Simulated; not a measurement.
TeW:
```
TeW
1.0
    3.30054     0.00000     0.00000
    0.00000     3.30054     0.00000
    0.00000     0.00000     3.30054
W Te
1 1
Direct
  0.00000   0.00000   0.00000
  0.50000   0.50000   0.50000
```

Relaxed with PBEsol. Special points in fractions of this cell's reciprocal vectors: Γ (0.000, 0.000, 0.000); X (0.000, 0.500, 0.000); M (0.500, 0.500, 0.000); R (0.500, 0.500, 0.500).

**Question.** List the band energies nearest the Fermi level at these points for plane-wave PAW PBEsol.

**Answer.** In eV from the Fermi level; about four levels below and three above (degenerate sets whole), none deeper than 8.9 eV; points with the same levels are listed once.

```csv
k,below,above
Γ,-3.54 -3.54 -1.28 -1.28 -1.28,0.68 0.68 0.68
X,-3.38 -3.38 -2.76,0.82 2.11 4.59
M,-6.28 -6.28 -3.98 -0.96 -0.96,1.01 1.32 2.42
R,-7.33 -7.33 -7.33,1.52 1.52 1.52
```

Space group Pm-3m (CsCl type). A made-up cell: these elements were put on the sites of a structure type; neither database checked (COD, Materials Project) lists it. Its standing as an ambient phase is unchecked. Symmetry was held in the PBEsol relaxation; its stability against distortions is not shown here. No spin polarisation was allowed. Spin–orbit coupling is left out wherever it is not named.

Potentials: the earlier of the program's two PAW sets. The files were generated under PBE; for other functionals the program regenerates the frozen cores, and for LDA and PBEsol the local potential too.
